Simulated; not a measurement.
IrO$_{2}$:
Space group P4₂/mnm (No. 136); a = b = 4.4709 Å, c = 3.1544 Å, α = β = γ = 90.00°

| atom | site | symmetry | x | y | z |
|---|---|---|---|---|---|
| Ir | 2a | m.mm | 0.0000 | 0.0000 | 0.0000 |
| O | 4f | m.2m | 0.3089 | 0.3089 | 0.0000 |

Relaxed at zero pressure with PBEsol (plane waves, PAW).

**Question.** The volume is lowered by 9 % and shape and atoms relax at that volume. What pressure results, and how do the axes share the change?

**Answer.** 34.1 GPa; a -3.9 %, b -3.9 %, c -1.5 %; the energy rises by 92 meV/atom.

**Question.** Give the new structure.

**Answer.** 
Space group P4₂/mnm (No. 136); a = b = 4.297 Å, c = 3.108 Å, α = β = γ = 90.00°

| atom | site | symmetry | x | y | z |
|---|---|---|---|---|---|
| Ir | 2a | m.mm | 0.0000 | 0.0000 | 0.0000 |
| O | 4f | m.2m | 0.3105 | 0.3105 | 0.0000 |

The phase is kept; no other phase was compared at this pressure.

Space group P4_2/mnm (rutile). The cell was relaxed with PBEsol under the symmetry of its start. The run is not spin-polarised. The volume moved by -16 % from the start of the relaxation. Scalar-relativistic: spin–orbit coupling is off unless named, which matters more the heavier the elements.

Potentials: the later of the program's two PAW sets.
